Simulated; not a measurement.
In3Ru:
```cif
data_In12Ru4
_chemical_formula_sum 'In12 Ru4'
_space_group_name_H-M_alt 'P42/mnm'
_space_group_IT_number 136
_space_group_name_Hall '-P 4n 2n'
_cell_length_a 7.02200
_cell_length_b 7.02200
_cell_length_c 7.29822
_cell_angle_alpha 90.000
_cell_angle_beta 90.000
_cell_angle_gamma 90.000
loop_
_atom_site_label
_atom_site_type_symbol
_atom_site_symmetry_multiplicity
_atom_site_Wyckoff_symbol
_atom_site_fract_x
_atom_site_fract_y
_atom_site_fract_z
_atom_site_occupancy
In1 In 8 j 0.15520 0.15520 0.26360 1
In2 In 4 c 0.00000 0.50000 0.00000 1
Ru1 Ru 4 f 0.34401 0.34401 0.00000 1
```

This is the r²SCAN-relaxed structure.

Problem. All from plane-wave PAW r²SCAN, unless another level is named. Give the band gap.

Solution. 0.38 eV (indirect).

Problem. Give the electron effective mass.

Solution. 0.52, 0.93, 0.93 mₑ (principal values).

Problem. Next, the hole effective mass with spin–orbit coupling?

Solution. 0.22, 0.24, 1.3 mₑ (principal values).

Problem. Give the HSE06 gap on the r²SCAN cell.

Solution. 0.56 eV.

Space group P4_2/mnm. The workflow started from a Materials Project entry (that database holds measured and hypothetical structures alike); the Crystallography Open Database copy checked does not list it. Whether it is the stable phase at ambient conditions was not checked. The cell was relaxed with r²SCAN under the symmetry of its start; whether a distortion lowers the energy is not shown. No spin polarisation was allowed. Spin–orbit coupling is left out wherever it is not named.

Potentials: the later of the program's two PAW sets.
